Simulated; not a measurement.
**Two states of GdCu**

```
Gd Cu
1.0
     3.44687    3.44687    0.00000
     0.00000    3.44687    3.44687
     3.44687    0.00000    3.44687
Gd Cu
2 2
Direct
  0.00000 0.00000 0.00000
  0.50000 0.50000 0.50000
  0.25000 0.25000 0.25000
  0.75000 0.75000 0.75000
```

Level: r2SCAN; 500 eV; 6×6×6 Γ-centred mesh; fermi-dirac occupations (width 0.1 eV); the program, fixed geometry.

State A: Gd1 up, Gd2 down (collinear spin). State B: Gd1 up, Gd2 up (collinear spin).

Problem. Compare the two self-consistent states.

Solution. State B is lower by 4.0 meV an atom at zero smearing; in free energy at this smearing B lies -6.9 meV an atom from A. So small a gap isn't resolved on this mesh where a state is a metal.

| state | free energy (meV/atom) | largest moment in a small sphere (μB) | net moment (μB/cell) | gap on mesh (eV) | pressure (GPa) | largest force (eV/Å) |
| --- | --- | --- | --- | --- | --- | --- |
| A | 6.9 | 7.09 | 0.00 | metal | 2.8 | 0.00 |
| B | 0.0 | 7.14 | 14.80 | metal | 2.7 | 0.00 |

Origin: a known structure type with other elements, at an estimated volume, so it need not be a known compound. Caveats: f shells without a U or exact exchange are poorly placed.

Run times: of two timed runs behind this (inputs of 4 atoms), the shorter took 56 s of wall time and the longer 2.7 min, on one thread (processor not recorded). The program was a development build.
